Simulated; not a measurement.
## Does relaxation matter for the field gradients of MgCl₂O₈?

Start: a structure deposited in the COD, atoms as given.

```cif
data_MgCl2O8
_symmetry_space_group_name_H-M 'P2_1/c'
_symmetry_Int_Tables_number 14
_cell_length_a 4.8571
_cell_length_b 8.4172
_cell_length_c 7.8730
_cell_angle_alpha 90.000
_cell_angle_beta 118.770
_cell_angle_gamma 90.000
loop_
_atom_site_label
_atom_site_type_symbol
_atom_site_symmetry_multiplicity
_atom_site_Wyckoff_symbol
_atom_site_fract_x
_atom_site_fract_y
_atom_site_fract_z
Mg Mg 2 a 0.0000 0.0000 0.0000
Cl Cl 4 e 0.3101 0.3330 0.2442
O7 O 4 e 0.2717 0.1649 0.2119
O11 O 4 e 0.0640 0.3853 0.2817
O15 O 4 e 0.6143 0.3493 0.4192
O19 O 4 e 0.3005 0.4203 0.0882
```

One atom of each set is listed.

All values are calculated (DFT, PBE, plane waves and PAW, scalar-relativistic, 420 eV cutoff, Γ-centred 6×3×4 k-points, Fermi–Dirac smearing 0.02 eV), not measured.

The largest force at the start is 2.1 eV/Å. Relaxing the ions at fixed cell moves them by 0.092 Å at most (atom 15, O) and 0.063 Å rms.

```
site  moved (Å)                          first shell before                           first shell after  V_zz before (10²¹ V/m²)  η before
  Mg      0.000                          6 O at 2.08–2.12 Å                          6 O at 2.07–2.08 Å                     0.41      0.79
  Cl      0.036                          4 O at 1.41–1.46 Å                          4 O at 1.42–1.48 Å                    -2.20      0.71
  O7      0.057  1 Cl at 1.43 Å, 1 Mg at 2.08 Å, angle 141°  1 Cl at 1.46 Å, 1 Mg at 2.07 Å, angle 139°                    18.69      0.06
 O11      0.080  1 Cl at 1.43 Å, 1 Mg at 2.12 Å, angle 140°  1 Cl at 1.47 Å, 1 Mg at 2.08 Å, angle 139°                    18.49      0.15
 O15      0.092  1 Cl at 1.46 Å, 1 Mg at 2.09 Å, angle 134°  1 Cl at 1.48 Å, 1 Mg at 2.08 Å, angle 134°                    19.43      0.03
 O19      0.052                              1 Cl at 1.41 Å                              1 Cl at 1.42 Å                    17.72      0.08
```

(1) How do the gradients change?

## Answers

(1) 

```csv
site,V_zz after,η after,change of V_zz
Mg,-0.21,0.38,–
Cl,-2.08,0.63,+0.12
O7,19.89,0.08,+1.20
O11,19.92,0.09,+1.43
O15,20.1,0.05,+0.70
O19,18.36,0.03,+0.64
```

The largest change of V_zz along a kept axis is on O11, from 18.49 to 19.92. The whole tensor moves most on O15, by 2.32 along its most changed direction. In per cent, |V_zz| changes by -6 on Cl, +4 to +8 on O (all sites that start above 0.5). On Mg the largest principal value lies along another axis in the second run, so the two V_zz can't be compared directly.

Time and hardware: of two timed runs behind this (inputs of 22 atoms), the shorter took 46 s of wall time and the longer 3.8 min, on 2 threads of Intel Xeon at 2.5 GHz (Skylake/Cascade Lake). Launch command: `dft run input.yaml --threads 2 --pin off --max-ram 5120MiB --backend cpu --events-out ev --progress --plain --runs-dir out`. The hosts were shared, so the times are rough. The program was a development build.
